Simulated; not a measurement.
hypothetical BiWN₃ (space group R3c)

```yaml
crystal:
  lattice:
    - [2.81371, 1.62450, 4.67717]
    - [-2.81371, 1.62450, 4.67717]
    - [0.00000, -3.24899, 4.67717]
  atoms:
    - { symbol: W, position: [0.73827, 0.73827, 0.73827] }
    - { symbol: W, position: [0.23827, 0.23827, 0.23827] }
    - { symbol: Bi, position: [0.50381, 0.50381, 0.50381] }
    - { symbol: Bi, position: [0.00381, 0.00381, 0.00381] }
    - { symbol: N, position: [0.40189, 0.53212, 0.95690] }
    - { symbol: N, position: [0.95690, 0.40189, 0.53212] }
    - { symbol: N, position: [0.53212, 0.95690, 0.40189] }
    - { symbol: N, position: [0.03212, 0.90189, 0.45690] }
    - { symbol: N, position: [0.45690, 0.03212, 0.90189] }
    - { symbol: N, position: [0.90189, 0.45690, 0.03212] }
```

The slice is a (1 -1 0 2) plane (indices of the conventional cell) through the point (0.957, 0.402, 0.532) (fractional), spanned by u = [1 0 -1] and v = [010] in vectors of this cell: u (5.63 Å) and v (5.69 Å, at 90° to u). It covers one period; positions are fractions (u, v).

Level of theory: PBEsol (plane waves to 420 eV, PAW, scalar-relativistic). k mesh 7×7×7. Inside the PAW spheres the values are not all-electron values, and peaks at nuclei hang on which shells count as valence. BiWN3 is run without spin polarisation. BiWN3 was placed on the given prototype; in this space group it isn't among the measured cells at hand, so it is a hypothetical phase, unless it forms under other conditions. BiWN3 was relaxed with its symmetry unable to fall. Spin-orbit coupling is left out, though Bi and W are heavy.

### Question
What is the valence density on the shortest W–N line in this plane (1.89 Å), at its minimum between the atoms?

### Answer
1.25 e/Å³.

### Question
What is the ELF at the density minimum of the shortest W–N line in this plane (1.89 Å)?

### Answer
0.5.

### Question
Predict the map of the electrostatic potential energy of an electron, from the cell's mean on the slice.

### Answer
```
|xxxxxx0000xxxxxx00001144778899998866xxxx|
|xxxx0000xxxxxxxxxx00116688999988887722xx|
|441100xxxxxxxxxxxx0000668899888888887766|
|773300xxxxxxxxxxxx0000668899888888999999|
|88550000xxxxxxxxxx0011668899999999999999|
|8866110000xxxx00000033557788999999999999|
|7755220000000000002211xxxx55889999999999|
|xxxxxxxx222222334444xxxxxxxx667777778866|
|xxxxxxxxxx6677777744xxxxxxxx2211113344xx|
|xxxxxxxxxx7788888866xxxxxxxx0000000000xx|
|xxxxxxxxxx77889999886622000000xxxxxx00xx|
|xxxxxxxx66888888998877440000xxxxxxxxxx00|
|00335577888888888888773300xxxxxxxxxxxx00|
|00668899998888889988773300xxxxxxxxxxxx00|
|2277999999999999999977440000xxxxxxxxxx00|
|448899999999999999776644110000xxxx000000|
|336688999999998877xxxxxx3311000000000011|
|xxxx33778877776644xxxxxxxx444422222200xx|
|xxxxxx444422112200xxxxxxxx6677776644xxxx|
|xxxxxx000000000000xxxxxx337788888844xxxx|
```
Scale: ten equal steps from 4.00 (start of '0') to 12.56 (end of '9'), in the order '0123456789'. Values: electrostatic potential energy of an electron, from the cell's mean, in eV. The map has 20 points along u (two characters each, u = 0 at the left) and 20 along v (v = 0 in the bottom row). Points within 0.8 Å of a nucleus are blanked (x), as the pseudised field means little there. Values under 4 eV are set to 4. The zero, the cell's mean, hangs on the PAW cores.
